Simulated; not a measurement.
**From a trial cell to the properties of CmAuO2 in the delafossite structure**

The computed numbers are results of PBE+U (U_eff = 4 eV on Cm 5f), scalar-relativistic (collinear spin) in a plane-wave PAW code at 420 eV, Γ-centred 8×8×8 mesh, 0.05 eV Gaussian smearing. The datasets are the program's generated set soft_2.

This is a trial structure made by placing the elements on a prototype's sites, so it needn't be the stable form.

The start:

```
Au Cm O
1.0
     1.98390    1.14540    7.49036
    -1.98390    1.14540    7.49036
     0.00000   -2.29081    7.49036
Au Cm O
1 1 2
Direct
  0.00000 0.00000 0.00000
  0.50000 0.50000 0.50000
  0.10660 0.10660 0.10660
  0.89340 0.89340 0.89340
```

Moments typed, the run going on from the state of an earlier one (μB, in the order of the atoms): 0.0, 7.0, 0.0, 0.0.

The runs in order:

```
run  level  k-mesh                                   kind  V (Å³/atom)  P (GPa)  E − E(final) (meV/atom)  gap on the mesh (eV)  largest moment (μB)
  1  PBE+U   6×6×6                             fixed cell        25.53    -16.8                        –                  0.54                 6.70
  2  PBE+U   6×6×6  shape and atoms relaxed, volume fixed        25.53    -15.7                        –                  1.38                 6.72
  3  PBE+U   6×6×6  shape and atoms relaxed, volume fixed        24.25    -14.8                        –                  1.53                 6.68
  4  PBE+U   6×6×6  shape and atoms relaxed, volume fixed        23.04    -13.3                        –                  1.66                 6.64
  5  PBE+U   6×6×6  shape and atoms relaxed, volume fixed        21.89    -11.2                        –                  1.79                 6.60
  6  PBE+U   8×8×8  shape and atoms relaxed, volume fixed        21.89    -11.2                      0.0                  1.79                 6.60
```

At this volume the pressure is -11.2 GPa, so the search was stopped short, and this level's equilibrium lies at a smaller volume.

The final structure (symmetry read at 0.01 Å). It takes space group R-3m (No. 166, trigonal). Conventional cell: a = 4.033 Å, b = 4.033 Å, c = 18.647 Å, α = 90.00°, β = 90.00°, γ = 120.00°. Au (site symmetry -3m) has 2 O at 2.09 Å as nearest neighbours. Around Cm (site symmetry -3m) lie 6 O at 2.54 Å. O (site symmetry 3m) has 1 Au at 2.09 Å as nearest neighbours. (Neighbours are counted to 15 % beyond the shortest distance.)

- Of 6 converged starts of the open shells, 6 reached the lowest state found.
- Among 6 magnetic starts the lowest energy, to 0.5 meV/atom, came from: antiferromagnetic, doubled cell, propagation vector (0, 0, 1/2); antiferromagnetic, doubled cell, propagation vector (0, 1/2, 1/2). The next state (antiferromagnetic, doubled cell, propagation vector (1/2, 1/2, 1/2)) lies 0.7 meV/atom higher.
- At the final geometry the gap, band path included, is 1.79 eV and the site spin moments are Cm 6.60 μB.
- The runs in the table took roughly 9 core-minutes.

**What lies behind the numbers.**

Within 0.6 eV of the edges the projected states are 51 % O 2p at the top of the valence band and 34 % Cm 7s at the bottom of the conduction band. The conduction edge mixes several shells, so no single label fits the gap.

These numbers lack spin–orbit coupling. The run wasn't fully tested for a lower electronic state. Site moments are of spin, integrated over atomic spheres.
